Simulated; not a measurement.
**Notes on K$_{2}$CrF$_{6}$**

```
CELL_PARAMETERS angstrom
0.00000 4.11635 4.11635
4.11635 0.00000 4.11635
4.11635 4.11635 0.00000
ATOMIC_POSITIONS crystal
Cr 0.00000 0.00000 0.00000
K 0.25000 0.25000 0.25000
K 0.75000 0.75000 0.75000
F 0.77217 0.22783 0.22783
F 0.22783 0.77217 0.77217
F 0.22783 0.77217 0.22783
F 0.77217 0.22783 0.77217
F 0.22783 0.22783 0.77217
F 0.77217 0.77217 0.22783
```

Single point with r2SCAN, collinear spin. Cutoff 500 eV, PAW datasets, 5×5×5 Γ-centred k mesh, gaussian filling (width 0.0512 eV).

Magnetic state (reached from a saved solution, and it need not be the lowest): Cr1 up.

**Electronic structure.** The gap is 0.76 eV, indirect or between spins (the least direct gap found is 0.84 eV).
**Band edges.** Within 0.7 eV of the edges, the states project mainly on Cr d (59 %) and F p (36 %) below the gap and on Cr d (69 %) and F p (26 %) above it.
**Formation energy.** -2.99 eV an atom against the elements' usual phases (free molecules for gases, crystals otherwise, with no correction for O₂ or N₂), so it is bound against them; other compounds may still compete. Relaxing would lower it.
**Stress.** The pressure is -5.1 GPa (compression positive), so with the atoms held at these fractions the cell would first shrink; the forces are large, so a full relaxation may end otherwise.

Origin: a known structure type with other elements, at an estimated volume, so it need not be a known compound.

Cost: 3.2 min on 2 threads of Intel(R) Xeon(R) Platinum 8259CL CPU @ 2.50GHz (Skylake/Cascade Lake), with other jobs on the host, peak memory 1.4 GiB (start from a saved density). The time holds forces, stress, Bader, DOS, bands, ELF.
